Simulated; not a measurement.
Consider the following.

HgI2:
```xyz
6
Lattice="4.3425 0.0000 0.0000 0.0000 4.3425 0.0000 0.0000 0.0000 11.8362" Properties=species:S:1:pos:R:3 pbc="T T T"
Hg     0.0000     0.0000     5.9181
Hg     2.1712     2.1712     0.0000
I      2.1712     0.0000     1.7341
I      2.1712     0.0000     7.6522
I      0.0000     2.1712     4.1840
I      0.0000     2.1712    10.1021
```

This is the LDA-relaxed structure. x, y and z are the axes in which the lattice vectors are written.

Task: All from plane-wave PAW LDA, unless another level is named. Give the formation energy from the elements (no fitted shifts).

Result: -255 meV/atom.

Task: What about the hole effective mass, band 2 of 2 at the edge?

Result: 0.13 along x, 0.74 along z (mₑ).

Task: What about the valence-band maximum?

Result: at Γ.

Task: Predict the weight of the conduction-edge state by species (Voronoi cells).

Result: I 59 %, Hg 41 %.

Task: Give the weight of the valence-edge state by species (Voronoi cells).

Result: I 90 %, Hg 10 %.

Space group P4_2/nmc. The first step of the workflow began from a Materials Project structure, measured or hypothetical; the Crystallography Open Database files this formula in space group No. 137, but the cells were not matched. Its standing as an ambient phase is unchecked. The LDA relaxation kept the symmetry of its start; of distortions, only those at the zone centre were tested. A crystal of weakly bound layers computed without a dispersion correction: the cell and the soft elastic constants depend strongly on that. The references are the lowest solids computed at this level, not always the standard phases. Scalar-relativistic: spin–orbit coupling is off unless named, which matters more the heavier the elements.

Potentials: the later of the program's two PAW sets.

Edges and masses are those of Kohn–Sham bands, whose gap is no quasiparticle gap.
